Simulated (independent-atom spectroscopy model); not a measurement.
## X-ray reflectivity of Ta / NbN / SiC / CoSi₂ / GaN

Simulated: specular X-ray reflectivity by Parratt recursion with Névot-Croce roughness and Henke factors; no beam divergence or background; θ is the grazing angle of incidence, not 2θ. Photon energy 8047.8 eV; layers from the top.

```tsv
layer	density (g/cm³)	thickness (nm)	roughness of its top (nm)
Ta	14.44	1.62	0.54
NbN	8.35	2.41	0.12
SiC	3.05	5.74	0.68
CoSi₂	4.31	24.5	0.16
GaN	6.15	substrate	0.14
```

(θ (°), log₁₀ R): (0.080, -0.01), (0.110, -0.02), (0.140, -0.03), (0.170, -0.03), (0.200, -0.04), (0.230, -0.05), (0.260, -0.08), (0.290, -0.19), (0.320, -0.27), (0.350, -0.65), (0.380, -0.51), (0.410, -0.73), (0.440, -0.75), (0.470, -0.72), (0.500, -0.86), (0.530, -1.02), (0.560, -1.03), (0.590, -1.09), (0.620, -1.28), (0.650, -1.45), (0.680, -1.48), (0.710, -1.55), (0.740, -1.76), (0.770, -1.93), (0.800, -1.91), (0.830, -1.95), (0.860, -2.15), (0.890, -2.29), (0.920, -2.25), (0.950, -2.27), (0.980, -2.47), (1.010, -2.68), (1.040, -2.65), (1.070, -2.66), (1.100, -2.88), (1.130, -3.13), (1.160, -3.01), (1.190, -2.94), (1.220, -3.08), (1.250, -3.20), (1.280, -3.03), (1.310, -2.92), (1.340, -3.01), (1.370, -3.15), (1.400, -3.10), (1.430, -3.01), (1.460, -3.08), (1.490, -3.28), (1.520, -3.36), (1.550, -3.28)

The reflectivity stays below one half from 0.35° on. Away from its ends the grid shows 9 minima deeper than 0.02 in log₁₀ R, and log₁₀ R is -3.3 at 1.55°.
